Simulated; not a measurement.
Field gradients of Sr4Nb3PO14 from run to run

Cell of run 1: a computed structure from the Materials Project (it need not be an observed phase), taken as it stands.

```
Sr Nb P O
1.0
     4.04962    0.00000    0.00000
     0.04336    5.73701    0.00000
     2.00826    0.88199   13.37119
Sr Nb P O
4 3 1 14
Direct
  0.29944 0.05106 0.40335
  0.70974 0.55303 0.58210
  0.47998 0.47101 0.09861
  0.54293 0.95509 0.92070
  0.84324 0.52506 0.31688
  0.16342 0.00424 0.67549
  0.06632 0.44225 0.87226
  0.01086 0.01069 0.13852
  0.38978 0.98449 0.12496
  0.55028 0.40463 0.89772
  0.88353 0.75394 0.17850
  0.08776 0.11891 0.82417
  0.80566 0.77880 0.39345
  0.19896 0.28686 0.60149
  0.21793 0.81293 0.56382
  0.78439 0.30138 0.42493
  0.94329 0.12089 0.03438
  0.00734 0.63818 0.98222
  0.89294 0.19795 0.21648
  0.11918 0.64497 0.76194
  0.35053 0.49213 0.29358
  0.65259 0.97176 0.69443
```

Sites (sets of like atoms) are named by element and the number of their first atom in this list.

Relaxed positions (PBE, cell held):

```
CELL_PARAMETERS angstrom
4.04962 0.00000 0.00000
0.04336 5.73701 0.00000
2.00826 0.88199 13.37119
ATOMIC_POSITIONS crystal
Sr 0.29368 0.07979 0.41960
Sr 0.71214 0.53433 0.59193
Sr 0.48189 0.46692 0.10258
Sr 0.53716 0.93389 0.91894
Nb 0.85897 0.56675 0.31735
Nb 0.18987 0.97821 0.67866
Nb 0.05582 0.41676 0.87601
P 0.00673 0.02929 0.13246
O 0.38580 0.00669 0.12009
O 0.54663 0.38050 0.89487
O 0.87506 0.77946 0.17917
O 0.08452 0.09954 0.82043
O 0.81282 0.81661 0.39202
O 0.20581 0.25600 0.60120
O 0.21731 0.78880 0.56820
O 0.78602 0.33714 0.42242
O 0.94120 0.10802 0.02353
O 0.00903 0.61518 0.98255
O 0.89360 0.23606 0.20108
O 0.10949 0.62129 0.76659
O 0.34569 0.52690 0.29477
O 0.65085 0.94214 0.69550
```

All runs are DFT with the program (plane waves and PAW, scalar-relativistic unless spin–orbit coupling is named, Γ-centred meshes, Fermi–Dirac smearing where given) in this cell.

Run 1: PBE, atoms as given; 420 eV, 6×4×2 k-points, smearing 0.02 eV.
Run 2: PBE, atoms relaxed; 420 eV, 6×4×2 k-points, smearing 0.02 eV.
Run 3: r2SCAN, at the relaxed atoms; 500 eV, 6×4×2 k-points, smearing 0.02 eV.

| run | Sr1 V_zz (η) | Sr3 V_zz (η) | Nb5 V_zz (η) | Nb6 V_zz (η) | O17 V_zz (η) |
| --- | --- | --- | --- | --- | --- |
| 1 | 8.41 (0.43) | -3.33 (0.47) | 5.87 (0.86) | -4.16 (0.43) | 10.49 (0.26) |

The results of the other runs, out of order. V_zz in 10²¹ V/m²; 5 of the 22 sets of like atoms are followed.

```tsv
result	Sr1 V_zz (η)	Sr3 V_zz (η)	Nb5 V_zz (η)	Nb6 V_zz (η)	O17 V_zz (η)
A	7.97 (0.44)	1.53 (0.54)	9.48 (0.85)	-8.76 (0.43)	10.63 (0.26)
B	8.34 (0.45)	1.67 (0.59)	9.85 (0.78)	-8.92 (0.45)	10.93 (0.28)
```

(1) Which result belongs to which run?

## Answers

(1) A is run 2, B is run 3. Taken one at a time, the positions of the atoms (as given or relaxed) move the tensors on these sites by up to 4.62 (largest principal value of the change, on Nb6), the functional (r2SCAN with its higher cutoff) by 0.53 (Nb5). On some sites the largest principal value moves to another axis from run to run, and the sign of V_zz can flip with it.

Without spin–orbit coupling (the program notes it for Nb and Sr) the gradients can shift by some per cent, and by up to a factor of two, as the program warns. In runs 1, 3 the atoms aren't at the calculated equilibrium (largest force 0.72, 0.65 eV/Å).

Time and hardware: 3 timed runs behind this (inputs of 22 atoms) took 4.4 to 19 min of wall time each, on 2 threads of Intel Xeon at 2.5 GHz (Skylake/Cascade Lake). Launch command: `dft run input.yaml --threads 2 --pin off --max-ram 5120MiB --backend cpu --events-out ev --progress --plain --runs-dir out`. The hosts were shared, so the times are rough. The program was a development build.
